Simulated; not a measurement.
According to PBE in a plane-wave PAW code, ZrW2 in the cubic Laves (MgCu2 type) structure (Fd-3m) relaxes to a = 7.654 Å. Its formation energy from the elements is -0.15 eV/atom, with no fitted shifts.

Electronic character: metallic (no gap). Gap from PBE with spin–orbit coupling: none (metallic).

An equation-of-state fit gives a bulk modulus of 2130 kbar. The relaxed-ion elastic constants in GPa are C11 = 313, C12 = 163, C44 = 95.5. The elastic constants imply a Debye temperature near 317 K. The highest mode at Γ lies at 255 cm⁻¹. Bader charges are Zr +1.39, W -0.70 e.

The workflow started from a Materials Project entry (that database holds measured and hypothetical structures alike); the Crystallography Open Database files this formula in space group No. 227, but the cells were not matched. Whether it is the stable phase at ambient conditions was not checked. The cell was relaxed with PBE under the symmetry of its start; of distortions, only those at the zone centre were tested. The run is not spin-polarised. As this level gives no gap, shear constants depend on the k-mesh and smearing (Fermi–Dirac, 0.1 eV here). As this level gives no gap, phonon frequencies hold no LO–TO term and depend on the k-mesh and smearing (Fermi–Dirac, 0.1 eV here). The references are the lowest solids computed at this level, not always the standard phases. Scalar-relativistic: spin–orbit coupling is off unless named, which matters more the heavier the elements.

Potentials: the later of the program's two PAW sets.
